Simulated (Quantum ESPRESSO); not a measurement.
Simulation results for Al4NO4F (made-up cell), SiPO3F3 (made-up cell, one site empty), AlSi2O5F (made-up cell), Y2MgF8 (made-up cell, one site empty)

Computed with Quantum ESPRESSO 7.5. Calculation on a made-up crystal cell, not a measurement: periodic Kohn-Sham density functional theory in plane waves with PseudoDojo standard norm-conserving scalar-relativistic pseudopotentials, each functional with its own files (v0.5 for PBE, v0.4.1 for LDA and PBEsol), no spin polarisation, no spin-orbit coupling, atoms not relaxed, stress positive in tension, energies less a fixed whole-eV offset for each atom's element; levels are Kohn-Sham levels at fractions of this cell's reciprocal vectors, counted from the reference band (half the neutral cell's valence electrons, rounded up) at Gamma; error bars cover cutoff and k-mesh only, not smearing or the files; each bar is the largest change over components, and at least 0.002 eV, 0.002 eV per angstrom or 0.02 GPa; added strain carries the atoms with the cell, and shear is the tensor component; no dispersion term; energies are for the whole cell, and the offsets were chosen from early runs and are not element reference energies; machines and their load varied, so run times do not measure scaling.

Settings shared by all entries: functional pbe; cutoff 1143 eV; fermi dirac smearing 0.025 eV; scf tolerance 1e-07 eV; electrons removed 0.

(1) Al4NO4F (made-up cell)

```
CELL_PARAMETERS angstrom
2.47670 1.48180 4.52380
-2.44320 1.47220 4.50830
0.00850 -2.83380 4.47790
ATOMIC_POSITIONS crystal
Al 0.36171 0.35249 0.33705
Al 0.16286 0.12888 0.14590
Al 0.63298 0.68935 0.61300
Al 0.86185 0.81146 0.88257
O 0.58027 0.91734 0.24520
N 0.28197 0.55015 0.90326
O 0.94368 0.28075 0.50719
F 0.44867 0.06374 0.76649
O 0.74629 0.45364 0.04810
O 0.04609 0.72708 0.47632
```

* lattice type: corundum
* run command: pw.x -nk 1 -in in
* run processor: AMD EPYC, Zen 5 class, virtual cores
* k mesh: 5 x 5 x 5, shifted by half a step
* free energy less offsets: 6.594 eV
* scf iterations: 13
* smearing term minus ts: 0 eV
* pressure: -4.75 GPa
* stress xx: 1.703 GPa
* stress yy: 5.627 GPa
* stress zz: 6.921 GPa
* stress yz: 10.73 GPa
* stress xz: -1.446 GPa
* stress xy: 2.207 GPa
* reference band: 24
* error bar energy: 0.002649 eV
* error bar stress: 0.02 GPa
* error bar force: 0.002 eV/Å
* error bar next band up: 0.002 eV
* error bars from: tighter rerun of this cell
* wall time of scf and band steps on a shared machine: 311.2 s

Atoms:
```
atoms element  atom site  atom energy offset (eV)
           Al          1                      -64
           Al          2                      -64
           Al          3                      -64
           Al          4                      -64
            O          5                     -452
            N          6                     -283
            O          7                     -452
            F          8                     -677
            O          9                     -452
            O         10                     -452
```

Forces:
```
site  x (eV/Å)  y (eV/Å)  z (eV/Å)
   1      -2.9     2.787    -2.438
   2    -2.958    -1.921     2.795
   3     4.851    -3.287     -1.65
   4     2.459     1.887     1.622
   5     -2.63     1.239   -0.1721
   6   -0.3184    -1.358     1.262
   7     1.849     -1.29    0.5462
   8    0.2956     1.175    -1.633
   9    0.6108    -1.029    -0.135
  10    -1.259     1.798   -0.1976
```

Levels:
```
level k point  next band up (eV)
        Gamma              1.511
(1/2,1/2,1/2)              3.545
   (0.15,0,0)              1.995
   (0,0.15,0)              2.032
   (0,0,0.15)              2.049
```

(2) SiPO3F3 (made-up cell, one site empty)

```
CELL_PARAMETERS angstrom
5.01850 0.00080 -0.02550
-2.50850 4.31500 0.02180
-0.02830 0.01160 5.64640
ATOMIC_POSITIONS crystal
P 0.98505 0.45181 0.33228
Si 0.53368 0.54709 0.00804
F 0.41326 0.27184 0.78177
O 0.74034 0.14042 0.45766
O 0.86047 0.58822 0.11693
F 0.26186 0.41425 0.21634
O 0.14827 0.72146 0.54163
F 0.58171 0.84727 0.87733
```

- lattice type: quartz
- empty site: 1
- run command: mpirun -np 4 pw.x -nk 4 -in in
- run processor: AMD EPYC, older, virtual cores
- k mesh: 5 x 5 x 4, shifted by half a step
- free energy less offsets: 23.24 eV
- scf iterations: 13
- smearing term minus ts: 0 eV
- pressure: -8.139 GPa
- stress xx: -4.221 GPa
- stress yy: 12.81 GPa
- stress zz: 15.82 GPa
- stress yz: 5.684 GPa
- stress xz: 5.277 GPa
- stress xy: 0.2055 GPa
- reference band: 24
- error bar energy: 0.002459 eV
- error bar stress: 0.02001 GPa
- error bar force: 0.002 eV/Å
- error bar next band up: 0.002 eV
- error bars from: tighter rerun of this cell
- wall time of scf and band steps on a shared machine: 119.5 s

Atoms:
```
atoms element  atom site  atom energy offset (eV)
            P          2                     -189
           Si          3                     -115
            F          4                     -677
            O          5                     -452
            O          6                     -452
            F          7                     -677
            O          8                     -452
            F          9                     -677
```

Forces:
```
site  x (eV/Å)  y (eV/Å)  z (eV/Å)
   2    -6.722     1.699     11.56
   3     3.395    -1.599     -5.23
   4   -0.7831     2.636      3.71
   5     1.796     2.742    -4.232
   6   -0.4489   -0.6153   -0.2136
   7     2.794   -0.6461     -1.68
   8   -0.1133    -3.718     -5.31
   9   0.08309    -0.498     1.392
```

Levels:
```
level k point  next band up (eV)
        Gamma             0.9842
(1/2,1/2,1/2)              2.694
   (0.15,0,0)              1.248
   (0,0.15,0)              1.153
   (0,0,0.15)              1.126
```

(3) AlSi2O5F (made-up cell)

```
CELL_PARAMETERS angstrom
5.01340 -0.03040 0.02510
-2.53300 4.46270 -0.01640
0.02750 -0.00480 5.59720
ATOMIC_POSITIONS crystal
Si 0.46602 0.99587 0.66880
Si 0.98736 0.47084 0.35747
Al 0.52972 0.53103 0.02639
F 0.41238 0.23715 0.79133
O 0.71027 0.12971 0.44972
O 0.85417 0.59398 0.12562
O 0.26812 0.41200 0.20027
O 0.13891 0.72596 0.56913
O 0.59464 0.87236 0.85944
```

- lattice type: quartz
- run command: pw.x -nk 1 -in in
- run processor: AMD EPYC, Zen 5 class, virtual cores
- k mesh: 5 x 5 x 4, shifted by half a step
- free energy less offsets: 7.072 eV
- scf iterations: 12
- smearing term minus ts: 0 eV
- pressure: 6.253 GPa
- stress xx: -13.43 GPa
- stress yy: 0.6952 GPa
- stress zz: -6.029 GPa
- stress yz: 1.103 GPa
- stress xz: 4.959 GPa
- stress xy: -4.287 GPa
- reference band: 24
- error bar energy: 0.002268 eV
- error bar stress: 0.02 GPa
- error bar force: 0.002 eV/Å
- error bar next band up: 0.002 eV
- error bars from: tighter rerun of this cell
- wall time of scf and band steps on a shared machine: 502.1 s

Atoms:
```
atoms element  atom site  atom energy offset (eV)
           Si          1                     -115
           Si          2                     -115
           Al          3                      -64
            F          4                     -677
            O          5                     -452
            O          6                     -452
            O          7                     -452
            O          8                     -452
            O          9                     -452
```

Forces:
```
site  x (eV/Å)  y (eV/Å)  z (eV/Å)
   1     2.344    -3.596    -1.989
   2     1.188   -0.2497    -4.638
   3     2.226     5.204    -6.993
   4    -2.275     2.365    0.6798
   5    0.1295      2.33   -0.4347
   6     5.281    -0.387      3.59
   7    -9.734    -3.069     8.564
   8   -0.5602   -0.6008   -0.6921
   9     1.402    -1.997     1.913
```

Levels:
```
level k point  next band up (eV)
        Gamma              4.478
(1/2,1/2,1/2)              6.594
   (0.15,0,0)              4.787
   (0,0.15,0)              4.804
   (0,0,0.15)              4.672
```

(4) Y2MgF8 (made-up cell, one site empty)

```
CELL_PARAMETERS angstrom
5.20810 0.00000 0.00000
0.00000 5.20810 0.00000
0.00000 0.00000 5.20810
ATOMIC_POSITIONS crystal
Y 0.99892 0.99240 0.98414
Mg 0.99449 0.47257 0.48935
Y 0.49029 0.49177 0.01695
F 0.25650 0.25958 0.23999
F 0.25241 0.25113 0.73537
F 0.25631 0.73380 0.23801
F 0.24560 0.73991 0.78050
F 0.75707 0.24984 0.24038
F 0.72161 0.25293 0.75300
F 0.75957 0.76358 0.23394
F 0.73860 0.75744 0.75244
```

- lattice type: fluorite
- empty site: 3
- run command: mpirun -np 4 pw.x -nk 4 -in in
- run processor: Intel Xeon, 2023 or later, virtual cores
- k mesh: 4 x 4 x 4, shifted by half a step
- free energy less offsets: 2.525 eV
- scf iterations: 11
- smearing term minus ts: 0 eV
- pressure: 7.657 GPa
- stress xx: -7.481 GPa
- stress yy: -8.687 GPa
- stress zz: -6.802 GPa
- stress yz: -0.4312 GPa
- stress xz: 2.583 GPa
- stress xy: 1.029 GPa
- reference band: 44
- error bar energy: 0.003873 eV
- error bar stress: 0.02 GPa
- error bar force: 0.002 eV/Å
- error bar next band up: 0.002 eV
- error bars from: tighter rerun of this cell
- wall time of scf and band steps on a shared machine: 90.7 s

Atoms:
```
atoms element  atom site  atom energy offset (eV)
            Y          1                    -1098
           Mg          2                    -1617
            Y          4                    -1098
            F          5                     -677
            F          6                     -677
            F          7                     -677
            F          8                     -677
            F          9                     -677
            F         10                     -677
            F         11                     -677
            F         12                     -677
```

Forces:
```
site  x (eV/Å)  y (eV/Å)  z (eV/Å)
   1   -0.2807     0.524  -0.03484
   2   -0.0575    0.1961    0.2419
   4     1.587    0.6712    -1.542
   5    -1.529   -0.8555    0.6961
   6    -1.345    0.3995  0.001181
   7    -1.327    0.5909     1.448
   8   -0.4813   -0.5033      -1.4
   9    0.9028    0.6701    0.6726
  10      1.61    0.2686   -0.3621
  11    0.2538    -1.156      0.66
  12    0.6658    -0.806   -0.3817
```

Levels:
```
level k point  next band up (eV)
        Gamma              6.298
(1/2,1/2,1/2)              7.864
   (0.15,0,0)              6.488
   (0,0.15,0)              6.483
   (0,0,0.15)              6.505
```
